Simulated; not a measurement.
ZnInGaO4 in space group R3m (No. 160; Pearson symbol hR7) under volume change, DFT-LDA with PAW potentials, shape and atoms relaxed at each volume. The cell is an ordered model with Zn and Ga in separate layers; in the real layered crystal (R-3m) they share one site at random.

| V (Å³/atom) | E − E(relaxed) (meV/atom) | P (GPa) | gap on the k-mesh (eV) |
|---|---|---|---|
| 10.279 | 63.6 | 21.86 | 1.70 |
| 10.618 | 26.6 | 13.33 | 1.57 |
| 10.956 | 6.3 | 6.11 | 1.44 |
| 11.295 | 0.0 | -0.01 | 1.32 |
| 11.634 | 5.7 | -5.20 | 1.19 |
| 11.973 | 21.4 | -9.59 | 1.08 |
| 12.312 | 45.7 | -13.30 | 0.98 |

Q: What does a third-order Birch–Murnaghan fit give for V₀, B₀ and B′?

A: V₀ = 11.29 Å³/atom, B₀ = 187 GPa, B′ = 4.5.

Q: How does the gap respond to pressure near equilibrium?

A: dE_g/d ln V ≈ -4.0 eV, so dE_g/dP = −(dE_g/d ln V)/B₀ ≈ 21 meV/GPa (for the gap sampled on this mesh).

The LDA relaxation kept the symmetry of its start. Spin–orbit coupling is left out wherever it is not named.

Potentials: the later of the program's two PAW sets.
